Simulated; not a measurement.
## PaAgSi (BaPtSb-type structure)

Method: PBEsol, scalar-relativistic; collinear spin; PAW, 420 eV, 8×8×8 k-mesh, Gaussian smearing of 0.05 eV. The datasets are the program's generated set soft_2.

```cif
data_structure
_symmetry_space_group_name_H-M 'P-6m2'
_symmetry_Int_Tables_number 187
_cell_length_a 4.2410
_cell_length_b 4.2410
_cell_length_c 3.8360
_cell_angle_alpha 90.000
_cell_angle_beta 90.000
_cell_angle_gamma 120.000
_cell_volume 59.75
loop_
_atom_site_label
_atom_site_type_symbol
_atom_site_symmetry_multiplicity
_atom_site_Wyckoff_symbol
_atom_site_fract_x
_atom_site_fract_y
_atom_site_fract_z
_atom_site_occupancy
Pa1 Pa 1 a 0.00000 0.00000 0.00000 1
Ag1 Ag 1 f 0.66667 0.33333 0.50000 1
Si1 Si 1 d 0.33333 0.66667 0.50000 1
```

The cell came from substitution into a structure type; whether the compound takes it is for experiment to say.

Magnetic state: non-magnetic, site spin moments none.

The cell above was scaled in volume, and shape and atoms were relaxed at each volume within its symmetry. Energies are counted from the cell above.

Cell and atoms are those of this level's equilibrium.

| V (Å³/atom) | ΔE (meV/atom) | P from the stress (GPa) |
| --- | --- | --- |
| 19.121 | 13.63 | 5.70 |
| 19.519 | 3.27 | 2.69 |
| 19.917 | 0.00 | 0.00 |
| 20.316 | 3.12 | -2.47 |
| 20.714 | 11.96 | -4.65 |

Problem. Do the energies and the pressures agree? Compare −ΔE/ΔV between neighbouring points (1 meV/Å³ = 0.1602 GPa) with the mean of their pressures.

Solution. 
| interval (Å³/atom) | −ΔE/ΔV (GPa) | mean P (GPa) |
| --- | --- | --- |
| 19.12 to 19.52 | 4.2 | 4.2 |
| 19.52 to 19.92 | 1.3 | 1.3 |
| 19.92 to 20.32 | -1.3 | -1.2 |
| 20.32 to 20.71 | -3.6 | -3.6 |
They differ by 0.03 GPa at most.

Problem. What do the two routes give for V0, B0 and B0′?

Solution. A third-order Birch–Murnaghan fit of the energies: V0 = 19.91 Å³/atom, B0 = 128 GPa, B0′ = 4.3. A polynomial of P in ln V, with B = −dP/d ln V at P = 0: V0 = 19.92 Å³/atom, B0 = 129 GPa, B0′ = 4.2.

Gaps on the mesh from the smallest volume to the largest (eV): 0.01, metal, metal, metal, metal.

B0·V0 = 128.2 GPa × 19.91 Å³ = 15.94 eV/atom sets the scale: near the minimum ΔE ≈ ½ B0 V0 x², with x = V/V0 − 1, and a pressure of 1.3 GPa squeezes the volume by about 1 %. At the ends of the curve: x = −4.0 % predicts 12.7 meV/atom and the run gives 13.6; x = +4.0 % predicts 12.8 meV/atom and the run gives 12.0. The lopsidedness is anharmonic: atoms resist being pushed together more than being pulled apart.

No spin–orbit coupling, a notable omission for heavy elements. The run wasn't fully tested for a lower electronic state. The starting moments died out; a magnetic state reached from other starts isn't excluded.

Timing: 5 of the runs behind this (inputs of 3 atoms) took 18 to 30 s of wall time each (median 22 s), on 4 threads of Arm Neoverse V1. Launch command: `dft run input.yaml --threads 4 --pin off --max-ram 4096MiB --backend cpu --events-out ev --progress --plain --runs-dir out`. The hosts were shared, so the times are rough. The program was a development build.
